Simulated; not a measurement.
Unnamed-code input:

Unnamed-code input:
```yaml
crystal:
  lattice:
    - [0.0, 2.2738667502, 2.2738667502]
    - [2.2738667502, 0.0, 2.2738667502]
    - [2.2738667502, 2.2738667502, 0.0]
  atoms:
    - { symbol: Hf, position: [0.0, 0.0, 0.0] }
    - { symbol: N, position: [0.5, 0.5, 0.5] }
kpoints:
  mp_grid: { grid: [15, 15, 15] }
basis: { xc_grid: 2 }
hamiltonian:
  xc: pbe
  pseudopotentials: { kind: paw }
scf:
  occupations: { method: gaussian, width: 0.05 }
relax:
  f_tol: 0.01
  max_steps: 60
  cell: { stress_tol: 0.03 }
output: { eigenvalues: true }
```

Output (shortened):

```
Relaxation: its limit of steps is 60 (relax.max_steps)
Pseudopotentials: kind: paw
Pseudopotential: Hf, paw, valence charge 26
Pseudopotential: N, paw, valence charge 5
Functional definition: PBE
Crystal: 2 atoms, lattice volume = 23.514 Å³
Basis set: ecut = 420 eV, 459 PW (Γ), exchange–correlation on 48×48×48 points (8 copies of the dense FFT grid, shifted against one another)
Bands: 20, of which v1, the nominal top of the filled ones, is band 16 counted from 1 (15 counted from 0)
Symmetry: 48 space group operations
Space group: Fm-3m (ITA 225), of the structure as read, at distance tolerance 2.9e-5 Å
k-points: 120 of 3375
Initial wavefunctions: pseudopotential atomic-orbital guess
Eigensolver: davidson
Functional: x = pbe(κ = 0.804, μ = 0.2195149727645171), c = pbe(β = 0.06672455060314922)
SCF iter   1: F=—  HF=-16108.691230 eV  |F-HF|=—  |Δ(HF+E_count)|=         —  Δρ=5.59e-3  dr2=9.18e-3  ethr=1.77e-3  ⟨swp⟩=5.2  Hψ=10131  notcnv=0
all-band conjugate gradients solve this SCF's bands
preconditioner: auto → Kerker (q_TF=auto, 2.857 Å⁻¹)
SCF iter   2: F=—  HF=-16108.688923 eV  |F-HF|=—  |Δ(HF+E_count)|=   2.31e-3  Δρ=1.36e-3  dr2=4.56e-4  ethr=2.96e-5  ⟨swp⟩=1.9  Hψ=3696  notcnv=0  defer=24
SCF iter   3: F=—  HF=-16108.688780 eV  |F-HF|=—  |Δ(HF+E_count)|=   1.43e-4  Δρ=7.47e-4  dr2=9.18e-5  ethr=1.47e-6  ⟨swp⟩=2.2  Hψ=3603  notcnv=0  defer=24
SCF iter   4: F=—  HF=-16108.688761 eV  |F-HF|=—  |Δ(HF+E_count)|=   1.89e-5  Δρ=3.63e-4  dr2=1.29e-5  ethr=2.96e-7  ⟨swp⟩=2.0  Hψ=4220  notcnv=0  defer=24
SCF iter   5: F=—  HF=-16108.688749 eV  |F-HF|=—  |Δ(HF+E_count)|=   1.14e-5  Δρ=7.80e-5  dr2=6.16e-7  ethr=4.16e-8  ⟨swp⟩=3.2  Hψ=5028  notcnv=0  defer=24
SCF iter   6: F=-16108.688749 eV  HF=-16108.688749 eV  |F-HF|=2.06e-8  |Δ(HF+E_count)|=   1.59e-7  Δρ=7.22e-6  dr2=5.01e-9  ethr=3.23e-10  ⟨swp⟩=7.2  Hψ=12112  notcnv=0
SCF 1 converged in 6 iterations: F = -16108.688749 eV  dr2 = 5.01e-9
relax step   1: F+E_penalty+E_count = -16108.68874934 eV  Δ(F+E_penalty+E_count) = +0.000e0 eV  max|allowed force component| = 0.0 eV/Å  Δτ_max = 0.0000 Å  P = +0.004 GPa  Ω = 23.514 Å³  (6 SCF iters, dr2 threshold 1.00e-7 eV, accepted)
Crystal: 2 atoms, lattice volume = 23.514 Å³
Initial density: handed on by an earlier stage of this run
Initial wavefunctions: pseudopotential atomic-orbital guess (no wavefunctions were taken with the density)
iter 1 solved again at ethr=9.01e-9 eV; its pass at ethr=3.10e-3 eV (dr2=2.79e-6 eV) is discarded
SCF iter   1: F=—  HF=-16108.688754 eV  |F-HF|=—  |Δ(HF+E_count)|=         —  Δρ=7.20e-6  dr2=4.98e-9  ethr=9.01e-9  ⟨swp⟩=3.9  Hψ=18205  notcnv=0
preconditioner: auto → none
SCF iter   2: F=—  HF=-16108.688749 eV  |F-HF|=—  |Δ(HF+E_count)|=   4.85e-6  Δρ=5.22e-6  dr2=2.54e-9  ethr=1.61e-11  ⟨swp⟩=2.5  Hψ=4505  notcnv=0
SCF iter   3: F=—  HF=-16108.688749 eV  |F-HF|=—  |Δ(HF+E_count)|=   8.53e-9  Δρ=1.79e-6  dr2=5.70e-10  ethr=8.18e-12  ⟨swp⟩=2.5  Hψ=4363  notcnv=0
SCF iter   4: F=—  HF=-16108.688749 eV  |F-HF|=—  |Δ(HF+E_count)|=   1.48e-9  Δρ=3.49e-7  dr2=1.42e-11  ethr=1.84e-12  ⟨swp⟩=2.7  Hψ=4445  notcnv=0
iter 5 did not close the SCF: its close was put off for the readings that it lacked (scf_convergence_deferred on its scf_iter line)
SCF iter   5: F=-16108.688749 eV  HF=-16108.688749 eV  |F-HF|=3.64e-12  |Δ(HF+E_count)|=  6.55e-11  Δρ=5.89e-8  dr2=2.85e-13  ethr=1.00e-12  ⟨swp⟩=2.0  Hψ=2520  notcnv=0
SCF iter   6: F=-16108.688749 eV  HF=-16108.688749 eV  |F-HF|=3.64e-12  |Δ(HF+E_count)|=  3.64e-12  Δρ=1.39e-8  dr2=1.71e-14  ethr=1.00e-12  ⟨swp⟩=4.5  Hψ=10824  notcnv=0
SCF 2 converged in 6 iterations: F = -16108.688749 eV  dr2 = 1.71e-14
relax step   2: F+E_penalty+E_count = -16108.68874934 eV  Δ(F+E_penalty+E_count) = -2.743e-9 eV  max|allowed force component| = 0.0 eV/Å  Δτ_max = 0.0000 Å  P = +0.005 GPa  Ω = 23.514 Å³  stress off target by 4.70e-3 GPa  SCF on the basis re-selected at this cell (its energy is not comparable with the rows above)  (6 SCF iters)
basis re-selected at this cell: Δ(F+E_penalty+E_count) = -2.743e-9 eV, ΔP = +0.001 GPa vs the last step
the relaxation is at rest under the 48 symmetry operations that the run kept from its start: a minimum is not shown …
SCF converged after 6 iterations
Free energy (F): -16108.688749 eV
Harris-Foulkes:  -16108.688749 eV  (|F-HF|=3.64e-12)
Internal energy: -16108.688127 eV  (E = F + TS)
E sigma→0 (E₀):  -16108.688438 eV
Entropy (-TS):   -0.000622 eV (-0.311 meV/atom)
Fermi energy:    23.444901 eV
--- Per-component energies (eV) ---
  E_band       = 166.672333
  E_kinetic    = 555.752585
  E_local      = -4775.301886  (includes V_loc(G=0)·N_el)
  E_nonlocal   = -1198.623468
  E_hartree    = 2262.122421
  E_xc         = -361.360719
  E_vxc        = -344.473290  (∫ρ·V_xc dr)
  E_paw        = -7054.436470  (= ΣΔE_a)
  E_vpaw       = 1405.073460  (= ΣTr[D̂ρ^β])
  E_aug_tail   = 0.000097  (compensation charges beyond the density's cutoff)
  E_ewald      = -5536.840688
  E_smearing   = -0.000622  (= −TS)
  E_closure    = 0.000000  (closes the sum)
  Σ components = -16108.688749   (vs F -16108.688749, Δ=0.00e0)
  [band-id]    e_kinetic+e_local+e_nonlocal+2·e_hartree+e_vxc+e_vpaw+e_augmentation_tail = 166.672341   (vs E_band 166.672333, Δ=8.09e-6)
--- Forces (eV/Å), atoms counted from 1 ---
  atom   1  Hf     0.00000000     0.00000000     0.00000000
  atom   2  N      0.00000000     0.00000000     0.00000000
  max |Σ_I F_I| component: 0.0 eV/Å
--- Stress (GPa, compression-positive) ---
        0.004698       0.000000       0.000000
        0.000000       0.004698       0.000000
        0.000000       0.000000       0.004698
  P = ⅓ Tr σ = 0.0047 GPa (0.047 kbar)
  The stress holds the Pulay correction. Without it, at fixed plane waves, as pw.x and ABINIT print it: P = -0.4711 GPa
  The stress includes an estimate of the error left by incomplete SCF convergence (largest component  0.0000 GPa; it does not cover the PAW one-centre terms).
--- Band table (eV; the first three rows and the last of 120) ---
  k-point 0: bands = ["-39.3831", "-7.7959", "-7.7959", "-7.7959", "6.0045", "10.6745", "10.6745", "10.6745", "10.7038", "10.7973", "10.7973", "10.7973", "20.4873", "20.4873", "20.4873", "23.0638", "23.0638", "23.0638", "24.9918", "25.3267"]
  k-point 1: bands = ["-39.3807", "-7.8381", "-7.7994", "-7.7994", "6.1006", "10.6756", "10.6780", "10.6780", "10.7059", "10.7942", "10.7942", "10.7974", "20.0278", "20.2220", "20.2220", "23.1909", "23.2150", "23.2150", "25.3265", "25.6637"]
  k-point 2: bands = ["-39.3739", "-7.9556", "-7.8094", "-7.8094", "6.3746", "10.6803", "10.6881", "10.6881", "10.7122", "10.7860", "10.7860", "10.7977", "19.0341", "19.6226", "19.6226", "23.4001", "23.6075", "23.6075", "26.1531", "26.5254"]
  k-point 119: bands = ["-39.3094", "-8.3335", "-8.3052", "-8.1012", "7.6247", "10.7204", "10.7331", "10.7346", "10.7529", "10.7551", "10.7763", "10.8172", "17.2570", "17.9281", "18.0184", "24.1616", "24.9190", "28.7215", "28.7911", "29.4757"]
  band table: 20 of 20 bands, residual norms ≤ 1.0e-3 eV
--- Relaxed structure (1 steps of the walk, 1 accepted, 1 SCFs on fresh bases) ---
  F+E_penalty+E_count = -16108.68874934 eV   max|allowed force component| = 0.0 eV/Å   (the final SCF, on the basis selected at the relaxed cell)
to start a new deck from the relaxed geometry:
  cell:  # Å, volume = 23.5139 Å³
    - [0.0, 2.2738667502, 2.2738667502]
    - [2.2738667502, 0.0, 2.2738667502]
    - [2.2738667502, 2.2738667502, 0.0]
  atoms:
    - { symbol: Hf, position: [0.0, 0.0, 0.0] }
    - { symbol: N, position: [0.49999999999999994, 0.49999999999999994, 0.49999999999999994] }
```

Cost: about 7 core-seconds (a rough figure) on shared cores.

The PBE relaxation kept the symmetry of its start. No spin polarisation was allowed. Scalar-relativistic: spin–orbit coupling is off unless named, which matters more the heavier the elements.

Potentials: the later of the program's two PAW sets.

The unnamed code is a plane-wave DFT program.
